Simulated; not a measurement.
Input:

LaTiGe:
```yaml
crystal:
  lattice:
    - [4.16955, 0.00000, 0.00000]
    - [0.00000, 4.16955, 0.00000]
    - [0.00000, 0.00000, 8.25089]
  atoms:
    - { symbol: La, position: [0.00000, 0.50000, 0.35074] }
    - { symbol: La, position: [0.50000, 0.00000, 0.64926] }
    - { symbol: Ti, position: [0.50000, 0.50000, 0.00000] }
    - { symbol: Ti, position: [0.00000, 0.00000, 0.00000] }
    - { symbol: Ge, position: [0.50000, 0.00000, 0.21190] }
    - { symbol: Ge, position: [0.00000, 0.50000, 0.78810] }
```
The run is spin-polarised.

This is the r²SCAN-relaxed structure.

Problem. All from r²SCAN (plane waves, PAW), unless another level is named. Give the magnetic order.

Solution. ferromagnetic.

Space group P4/nmm. The workflow started from a Materials Project entry (that database holds measured and hypothetical structures alike); the Crystallography Open Database copy checked does not list it. Whether it is the stable phase at ambient conditions was not checked. The r²SCAN relaxation kept the symmetry of its start; its stability against distortions is not shown here. Magnetic state: ferromagnetic, chosen from 4 collinear starts compared on coarse meshes (ties went to the first, and starts can fall back to one state), not a proven ground state. Other orbital occupations within this spin state were not tried. Spin–orbit coupling is left out wherever it is not named.

Potentials: the later of the program's two PAW sets.
